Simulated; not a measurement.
TlF:
```
TlF
1.0
    6.17303     0.00000     0.00000
    0.00000     5.61208     0.00000
    0.00000     0.00000     5.19053
Tl F
4 4
Cartesian
  1.55524   2.84015   1.29763
  4.61779   2.77193   3.89290
  1.55524   5.57797   3.89290
  4.61779   0.03411   1.29763
  5.31524   3.21213   1.29763
  0.85779   2.39994   3.89290
  5.31524   5.20598   3.89290
  0.85779   0.40610   1.29763
```

Relaxed with r²SCAN+D4. Independent-particle spectrum: no excitons, no local fields, no scissors shift; 0.1 eV broadening; ε₁ of the summed bands alone.

Question: Tabulate the dielectric function from the unnamed program at the r²SCAN+D4 level (PAW).

Answer: 

```
E (eV)  ε₁ xx  ε₂ xx  ε₁ yy  ε₂ yy  ε₁ zz  ε₂ zz
------  -----  -----  -----  -----  -----  -----
0.0      4.00   0.00   4.06   0.00   4.09   0.00
0.5      4.02   0.00   4.09   0.00   4.11   0.00
1.0      4.08   0.00   4.16   0.00   4.19   0.00
1.5      4.20   0.00   4.28   0.00   4.32   0.00
2.0      4.38   0.00   4.49   0.00   4.53   0.00
2.5      4.67   0.00   4.82   0.00   4.88   0.00
3.0      5.14   0.00   5.39   0.00   5.52   0.00
3.5      6.13   0.01   6.94   0.12   7.49   0.26
4.0      7.81   2.15   7.53   2.81   7.26   3.52
4.5      7.97   4.12   8.40   4.75   6.52   5.18
5.0      4.91   8.12   2.40   7.89   3.52   7.09
5.5      0.30   4.95  -0.58   4.23  -0.73   6.29
6.0     -0.03   3.66   1.42   2.89   0.75   3.30
6.5      2.06   2.75   2.05   4.15   1.25   3.28
7.0      2.02   3.66   0.49   3.44   0.97   3.07
7.5      1.59   3.86   0.64   2.51   1.00   2.65
8.0      0.34   3.90   0.93   2.57   1.14   2.73
8.5     -0.34   3.22   0.90   3.05   1.18   3.10
9.0     -0.65   2.62  -0.16   2.90   0.20   2.92
9.5     -0.40   1.79  -0.03   2.12   0.04   2.26
10.0    -0.31   1.55  -0.13   1.79  -0.05   2.05
10.5    -0.15   1.08  -0.06   1.52  -0.07   1.67
11.0     0.11   0.97  -0.14   1.09  -0.12   1.31
11.5     0.37   0.81   0.17   0.86   0.09   1.06
12.0     0.49   0.70   0.34   0.77   0.23   0.80
```

Question: From ε at 4.1 eV (xx: 7.69 + 2.57i), find n, k, the normal reflectivity and the absorption coefficient.

Answer: n = 2.81, k = 0.457, R = 24 %, α = 2kE/ħc = 190000 cm⁻¹.

With all bands, ε∞ without local fields is 4.24 (xx), 4.30 (yy), 4.33 (zz). DFPT, with local fields, gives 3.93 (xx), 3.95 (yy), 4.00 (zz).

Space group Pbcm. The first step of the workflow began from a Materials Project structure, measured or hypothetical; the Crystallography Open Database files this formula in space group No. 57, but the cells were not matched. Its standing as an ambient phase is unchecked. Symmetry was held in the r²SCAN+D4 relaxation; phonons on a q-mesh show no instability. Scalar-relativistic: spin–orbit coupling is off unless named, which matters more the heavier the elements.

Potentials: the earlier of the program's two PAW sets.
